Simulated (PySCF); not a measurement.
C3H5+ (allyl cation, charge +1, singlet; SMILES [CH2+]C=C): properties at several levels of theory

**Molecular properties.** Highest occupied level: -17.11 eV (M06-2X/def2-TZVPD, PySCF) [1]. Highest occupied level: -15.07 eV (PBE/def2-TZVPD, PySCF) [1]. Highest occupied level: -16.03 eV (PBE0/def2-TZVPD, PySCF) [2]. Orbital gap: 7.80 eV (M06-2X/def2-TZVPD, PySCF) [1]. Orbital gap: 3.66 eV (PBE/def2-TZVPD, PySCF) [1]. Orbital gap: 5.72 eV (PBE0/def2-TZVPD, PySCF) [2].

[1] gas phase, geometry B3LYP-D3(BJ)/def2-TZVP. [2] gas phase, geometry PBE0-D3(BJ)/def2-TZVP.

Each value carries the errors of the level beside it; levels differ from row to row.
